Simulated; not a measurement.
A plane-wave DFT run (scalar-relativistic PAW potentials unless the input names others): input and command.

```yaml
crystal:
  lattice:
    - [4.3439894084, 0.04151009, -0.04151009]
    - [0.04151009, 4.3439894084, -0.04151009]
    - [-0.04151009, -0.04151009, 4.3439894084]
  atoms:
    - { symbol: Ti, position: [0.0, 0.5, 0.5] }
    - { symbol: Ti, position: [0.5, 0.0, 0.5] }
    - { symbol: Ti, position: [0.5, 0.5, 0.0] }
    - { symbol: Cd, position: [0.0, 0.0, 0.0] }
basis:
  ecutwfc: 420
  ecutrho_ratio: 9
kpoints:
  mp_grid: { grid: [9, 9, 9] }
hamiltonian:
  xc: pbesol
scf:
  occupations: { method: cold, width: 0.05 }
output:
  forces: true
  eigenvalues: true
  stress: true
```

```bash
dft run input.yaml --threads 1 --pin off --max-ram 1331MiB --backend cpu --events-out ev --progress --plain --runs-dir out
```

Abridged log:
```
Basis set: ecut = 420 eV, 1611 PW (Γ), exchange–correlation on 90×90×90 points (8 copies of the dense FFT grid, shifted against one another)
Bands: 34, of which v1, the nominal top of the filled ones, is band 28 counted from 1 (27 counted from 0)
Symmetry: 12 space group operations
k-points: 85 of 729
SCF iter   1: F=—  HF=-15605.035388 eV  |F-HF|=—  |Δ(HF+E_count)|=         —  Δρ=8.07e-3  dr2=4.81e-2  ethr=1.77e-3  ⟨swp⟩=3.5  Hψ=8923  notcnv=0
SCF iter   2: F=—  HF=-15605.024170 eV  |F-HF|=—  |Δ(HF+E_count)|=   1.12e-2  S|Δr|=    0.00e0  Δρ=2.75e-3  dr2=6.19e-3  ethr=8.58e-5  ⟨swp⟩=2.7  Hψ=5388  notcnv=0  defer=110
SCF iter   3: F=—  HF=-15605.022793 eV  |F-HF|=—  |Δ(HF+E_count)|=   1.38e-3  S|Δr|=    0.00e0  Δρ=6.88e-4  dr2=4.53e-4  ethr=1.11e-5  ⟨swp⟩=2.3  Hψ=3731  notcnv=0  defer=110
SCF iter   4: F=—  HF=-15605.022725 eV  |F-HF|=—  |Δ(HF+E_count)|=   6.82e-5  S|Δr|=    0.00e0  Δρ=1.53e-4  dr2=4.34e-5  ethr=8.09e-7  ⟨swp⟩=2.0  Hψ=3319  notcnv=0  defer=110
SCF iter   5: F=—  HF=-15605.022702 eV  |F-HF|=—  |Δ(HF+E_count)|=   2.27e-5  S|Δr|=    0.00e0  Δρ=5.80e-5  dr2=2.48e-6  ethr=7.75e-8  ⟨swp⟩=2.0  Hψ=3362  notcnv=0  defer=110
SCF iter   6: F=—  HF=-15605.022702 eV  |F-HF|=—  |Δ(HF+E_count)|=   6.85e-7  S|Δr|=    0.00e0  Δρ=1.71e-5  dr2=2.47e-7  ethr=4.43e-9  ⟨swp⟩=2.0  Hψ=5086  notcnv=0  defer=110
SCF iter   7: F=-15605.022702 eV  HF=-15605.022702 eV  |F-HF|=1.44e-8  |Δ(HF+E_count)|=   4.02e-8  S|Δr|=    0.00e0  Δρ=4.73e-6  dr2=1.99e-8  ethr=1.79e-10  ⟨swp⟩=8.4  Hψ=10821  notcnv=0
SCF 1 converged in 7 iterations: F = -15605.022702 eV  dr2 = 1.99e-8
SCF converged after 7 iterations
Stability not checked: this state was not tested for a lower state beside it, because cold or Methfessel-Paxton smearing, or corrected tetrahedra, fill the levels in a way that the test cannot read (fill_not_monotonic; see scf.lower_state_search)
Free energy (F): -15605.022702 eV
Harris-Foulkes:  -15605.022702 eV  (|F-HF|=1.44e-8)
Internal energy: -15605.023440 eV  (E = F + TS)
E sigma→0 (E₀):  -15605.022948 eV
Entropy (-TS):   0.000738 eV (0.185 meV/atom)
Fermi energy:    11.722266 eV
--- Forces (eV/Å), atoms counted from 1 ---
  atom   1  Ti     0.00000000     0.00000000     0.00000000
  atom   2  Ti     0.00000000     0.00000000     0.00000000
  atom   3  Ti     0.00000000     0.00000000     0.00000000
  atom   4  Cd     0.00000000     0.00000000     0.00000000
--- Stress (GPa, compression-positive) ---
      -14.295201      -0.671051       0.671051
       -0.671051     -14.295201       0.671051
        0.671051       0.671051     -14.295201
  P = ⅓ Tr σ = -14.2952 GPa (-142.952 kbar)
```

Apart from outputs and empty bands, the input differs from a reference run on usual settings in basis.ecutrho_ratio: not typed → 9; scf.occupations.method: "gaussian" → "cold"; scf.occupations.width: 0.1 → 0.05. The reference, at the same geometry (not necessarily relaxed), gave pressure -14.28 GPa, largest force 0.000 eV/Å, no gap on the mesh. This run converged in 7 SCF iterations (reference: 7) with an energy at zero smearing 0.17 meV/atom below the reference's, pressure -14.30 GPa, largest force 0.000 eV/Å, no gap on the mesh.

Two timed runs behind this (inputs of 4 atoms) took 11 s of wall time each, on one thread (processor not recorded). Of these: PBEsol single point, 11 s. The program was a development build.
